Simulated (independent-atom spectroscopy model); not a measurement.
X-ray reflectivity of Zr / GaAs

Calculated: specular X-ray reflectivity by Parratt recursion with Névot-Croce roughness and Henke factors; no beam divergence or background; θ is the grazing angle of incidence, not 2θ. Photon energy 17479.3 eV; layers from the top.

| layer | density (g/cm³) | thickness (nm) | roughness of its top (nm) |
| --- | --- | --- | --- |
| Zr | 5.66 | 3.71 | 0.11 |
| GaAs | 5.32 | substrate | 0.44 |

(θ (°), log₁₀ R): (0.100, -0.02), (0.150, -0.43), (0.200, -1.45), (0.250, -2.00), (0.300, -2.41), (0.350, -2.73), (0.400, -2.98), (0.450, -3.19), (0.500, -3.36), (0.550, -3.51), (0.600, -3.66), (0.650, -3.80), (0.700, -3.94), (0.750, -4.08), (0.800, -4.22), (0.850, -4.34), (0.900, -4.45), (0.950, -4.55), (1.000, -4.63), (1.050, -4.71), (1.100, -4.79), (1.150, -4.87), (1.200, -4.95), (1.250, -5.03), (1.300, -5.11), (1.350, -5.19), (1.400, -5.27), (1.450, -5.34), (1.500, -5.40), (1.550, -5.46), (1.600, -5.52), (1.650, -5.58), (1.700, -5.64), (1.750, -5.70), (1.800, -5.76), (1.850, -5.82), (1.900, -5.88), (1.950, -5.93), (2.000, -5.99), (2.050, -6.04)

The reflectivity stays below one half from 0.15° on. Away from its ends the grid shows no minima deeper than 0.02 in log₁₀ R, and log₁₀ R is -6.0 at 2.05°.
